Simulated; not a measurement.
Formation energies at 0 K from PBE (plane waves, PAW), against the elements in the same set-up, with no fitted corrections:

| phase | ΔH_f (eV/atom) |
|---|---|
| Li2Pt, P6/mmm (Pt on 1a, Li on 2d) | -0.541 |
| LiPt, P-6m2 (Li on 1b, Pt on 1e) | -0.617 |
| LiPt3, Cu3Au type | -0.425 |
| LiPt2, cubic Laves (MgCu2 type) | -0.433 |

Task: Is LiPt2, cubic Laves (MgCu2 type) stable against these phases and the elements?

Result: The lowest competing mixture is 0.67 LiPt3 + 0.33 LiPt (fractions of atoms) at -0.489 eV/atom, so it lies 55 meV/atom above it and would decompose. The full set behind this holds at least three quarters of the ordered compounds of these elements in the selection from the Crystallography Open Database that was checked; others could change the result.

Standing as an ambient phase not checked: LiPt2, cubic Laves (MgCu2 type); Li2Pt, P6/mmm (Pt on 1a, Li on 2d); LiPt, P-6m2 (Li on 1b, Pt on 1e); LiPt3, Cu3Au type. All cells were relaxed under the symmetry of their starts (and spin orders); stability against distortions was not tested throughout. Rows with no word on spin ran without spin polarisation. Spin–orbit coupling is left out wherever it is not named.

Potentials: the later of the program's two PAW sets.

Formation energies count from the lowest solids of the elements computed at the same level, not from gases.
